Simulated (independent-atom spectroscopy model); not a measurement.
Microprobe k-ratios of LiYb₂Cl₅

Material: LiYb₂Cl₅, density 5.086 g/cm³ (from a DFT-relaxed cell). k-ratios are calculated against notional pure-element standards by Monte Carlo with 8000 tracks; absorption is included, secondary fluorescence is not, and H to Be give no line.

Beam 20 keV at normal incidence, take-off angle 40°.

```
 line  mass share (%)  k-ratio  k / mass fraction  escaping fraction  mean depth (nm)
Yb Lα            65.3    0.580               0.89               0.95              430
Cl Kα            33.4    0.236               0.71               0.56              550
```

Run: 0.84 s of CPU time on 1 thread of Intel(R) Xeon(R) Processor @ 2.60GHz (shared host), peak memory 0.87 GiB. The time includes the standards where they had not yet been cached.
